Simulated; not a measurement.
With r²SCAN in a plane-wave PAW code, K$_{3}$BrO in the anti-perovskite structure (Pm-3m) relaxes to a = 5.191 Å. Br has 12 nearest neighbours from 3.67 Å (cuboctahedral); O has 6 nearest neighbours from 2.60 Å (octahedral). Against the elements it lies at -1.49 eV/atom, with no fitted shifts.

The Kohn–Sham gap is 1.36 eV (direct). The valence maximum lies at Γ and the conduction minimum at Γ. HSE06 on the same cell gives 2.15 eV. Gap from r²SCAN with spin–orbit coupling: 1.36 eV. The electron mass is 0.39 mₑ (isotropic).

The bulk modulus is 22.6 GPa. The relaxed-ion elastic constants in GPa are C11 = 51.0, C12 = 8.4, C44 = 11.0. The elastic constants imply a Debye temperature near 259 K. Bader charges are K +0.80, Br -0.86, O -1.53 e.

The workflow started from a Materials Project entry (that database holds measured and hypothetical structures alike); the Crystallography Open Database copy checked does not list it. Its standing as an ambient phase is unchecked. The r²SCAN relaxation kept the symmetry of its start; whether a distortion lowers the energy is not shown. The references are the lowest solids computed at this level, not always the standard phases (solids in place of the gases). Scalar-relativistic: spin–orbit coupling is off unless named, which matters more the heavier the elements.

Potentials: the later of the program's two PAW sets.
